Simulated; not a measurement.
An input and the part of its output that reports the observables at the nuclei.

The cell is a Materials Project structure (computed, not necessarily an observed phase), taken as it stands.

```yaml
crystal:
  lattice:
    - [5.8816519791, 0.0, 0.0]
    - [-2.9408259896, 5.0936600301, 0.0]
    - [0.0, 0.0, 14.448012]
  atoms:
    - { symbol: Ba, position: [0.3333333333, 0.6666666667, 0.092774] }
    - { symbol: Ba, position: [0.6666666667, 0.3333333333, 0.902992] }
    - { symbol: Ba, position: [0.6666666667, 0.3333333333, 0.592774] }
    - { symbol: Ba, position: [0.3333333333, 0.6666666667, 0.402992] }
    - { symbol: Ba, position: [0.0, 0.0, 0.253592] }
    - { symbol: Ba, position: [0.0, 0.0, 0.753592] }
    - { symbol: Ti, position: [0.3333333333, 0.6666666667, 0.856876] }
    - { symbol: Ti, position: [0.6666666667, 0.3333333333, 0.356876] }
    - { symbol: Zn, position: [0.0, 0.0, 0.996004] }
    - { symbol: Zn, position: [0.0, 0.0, 0.496004] }
    - { symbol: W, position: [0.6666666667, 0.3333333333, 0.157447] }
    - { symbol: W, position: [0.3333333333, 0.6666666667, 0.657447] }
    - { symbol: O, position: [0.34647499, 0.173237495, 0.086375] }
    - { symbol: O, position: [0.826762505, 0.65352501, 0.086375] }
    - { symbol: O, position: [0.826762505, 0.173237495, 0.086375] }
    - { symbol: O, position: [0.65667899, 0.828339495, 0.914296] }
    - { symbol: O, position: [0.171660505, 0.34332101, 0.914296] }
    - { symbol: O, position: [0.171660505, 0.828339495, 0.914296] }
    - { symbol: O, position: [0.65352501, 0.826762505, 0.586375] }
    - { symbol: O, position: [0.173237495, 0.34647499, 0.586375] }
    - { symbol: O, position: [0.173237495, 0.826762505, 0.586375] }
    - { symbol: O, position: [0.34332101, 0.171660505, 0.414296] }
    - { symbol: O, position: [0.828339495, 0.65667899, 0.414296] }
    - { symbol: O, position: [0.828339495, 0.171660505, 0.414296] }
    - { symbol: O, position: [0.96655699, 0.483278495, 0.2461] }
    - { symbol: O, position: [0.516721505, 0.03344301, 0.2461] }
    - { symbol: O, position: [0.516721505, 0.483278495, 0.2461] }
    - { symbol: O, position: [0.03344301, 0.516721505, 0.7461] }
    - { symbol: O, position: [0.483278495, 0.96655699, 0.7461] }
    - { symbol: O, position: [0.483278495, 0.516721505, 0.7461] }
kpoints:
  mp_grid: { grid: [5, 5, 2] }
scf:
  occupations: { method: fermi_dirac, width: 0.02 }
hamiltonian:
  xc: r2scan
  pseudopotentials: { kind: paw }
output:
  forces: true
  stress: true
  populations: true
  efg:
    quadrupole_moments_barn: { Ba: 0.236, Ti: 0.247, Zn: 0.122, O: -0.02558 }
    contact_densities: true
```

```sh
dft run input.yaml --threads 1 --pin off --max-ram 2560MiB --backend cpu --events-out ev --progress --plain --runs-dir out
```

Of the output, the block on the nuclei alone is shown; the set-up, the SCF iterations, energies, forces and stress are cut. One atom of each set with nearly equal values is shown.

```
--- PAW observables at the nuclei: V_zz in 10²¹ V/m², potentials from the cell's mean, atoms counted from 1 ---
  atom   1  Ba V_zz =    +0.725480   η = 0.0000   by run symmetry: allowed   C_q = +4.1399 MHz
            electrostatic potential = -9625.164500 V   contact ρ = 2064263.155871 e/Å³
  atom   2  Ba V_zz =    +4.999366   η = 0.0000   by run symmetry: allowed   C_q = +28.5287 MHz
            electrostatic potential = -9625.152890 V   contact ρ = 2064262.897183 e/Å³
  atom   5  Ba V_zz =    +0.591640   η = 0.0000   by run symmetry: allowed   C_q = +3.3762 MHz
            electrostatic potential = -9625.335970 V   contact ρ = 2064262.936310 e/Å³
  atom   7  Ti V_zz =    +2.798919   η = 0.0000   by run symmetry: allowed   C_q = +16.7164 MHz
            electrostatic potential = -2529.022823 V   contact ρ = 56729.366030 e/Å³
  atom   9  Zn V_zz =    +0.367256   η = 0.0000   by run symmetry: allowed   C_q = +1.0834 MHz
            electrostatic potential = -3948.179996 V   contact ρ = 166424.273037 e/Å³
  atom  11  W  V_zz =    -2.149853   η = 0.0000   by run symmetry: allowed
            electrostatic potential = -14802.837181 V   contact ρ = 8818102.187882 e/Å³
  atom  13  O  V_zz =    +2.200223   η = 0.3954   by run symmetry: allowed   C_q = -1.3609 MHz
            electrostatic potential = -626.777101 V   contact ρ = 2152.896247 e/Å³
  atom  16  O  V_zz =    +2.356243   η = 0.1780   by run symmetry: allowed   C_q = -1.4574 MHz
            electrostatic potential = -627.303404 V   contact ρ = 2152.655410 e/Å³
  atom  25  O  V_zz =    -2.479926   η = 0.4842   by run symmetry: allowed   C_q = +1.5339 MHz
            electrostatic potential = -627.211938 V   contact ρ = 2152.571241 e/Å³
```

The run took 3.4 min of wall time (3.4 min of CPU time) and 1.8 GiB at its peak, on 1 thread of Arm Neoverse V2 (aarch64; 8 cores open to the job, memory cap 2.5 GiB, no GPU), a shared host with a load of 0.2 a core.

At this cell the r2SCAN pressure is -7 GPa, so with r2SCAN the cell would shrink if it were relaxed. The entry's cell may itself be off. The largest force is 1.0 eV/Å, so the atoms aren't at the calculated equilibrium and relaxing them would move these values. Without spin–orbit coupling the gradients at and beside W can be off by some per cent, at some sites by more. With these PAW files V_zz is typically within 2 to 3 % of all-electron values, but misses above 10 % occur on Zn.
